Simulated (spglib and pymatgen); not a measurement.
# NiPt$_{3}$: a form to analyse

```yaml
crystal:
  lattice:
    - [3.85504, 0.00000, 0.00000]
    - [0.00000, 3.85504, 0.00000]
    - [0.00000, 0.00000, 3.85504]
  atoms:
    - { symbol: Ni, position: [0.00000, 0.00000, 0.00000] }
    - { symbol: Pt, position: [0.00000, 0.50000, 0.50000] }
    - { symbol: Pt, position: [0.50000, 0.00000, 0.50000] }
    - { symbol: Pt, position: [0.50000, 0.50000, 0.00000] }
```

Task: Compute the reciprocal basis b1, b2, b3 (a_i·b_j = 2π δ_ij).

Result: rows in 1/Å:
```
1.6299  0.0000  0.0000
0.0000  1.6299  0.0000
0.0000  0.0000  1.6299
```

Zone volume 4.330 Å⁻³.

Task: How many irreducible k-points remain of a Γ-centred 6×6×6 mesh, with time reversal?

Result: 20 of 216.

Task: Give a standard band path and its points in this reciprocal basis.

Result: This is not unique; one that fits is the path of Hinuma et al. (seekpath, lattice type cP2): Γ–X, X–M, M–Γ, Γ–R, R–X, R–M.

```json
[
 {"point": "Γ", "k1": "0.0000", "k2": "0.0000", "k3": "0.0000"},
 {"point": "X", "k1": "0.0000", "k2": "0.5000", "k3": "0.0000"},
 {"point": "M", "k1": "0.5000", "k2": "0.5000", "k3": "0.0000"},
 {"point": "R", "k1": "0.5000", "k2": "0.5000", "k3": "0.5000"}
]
```

The structure is the DFT-relaxed one (GGA, GGA+U or r2SCAN) of Materials Project entry mp-1186117. Analysis: spglib and pymatgen, 0.01 Å.
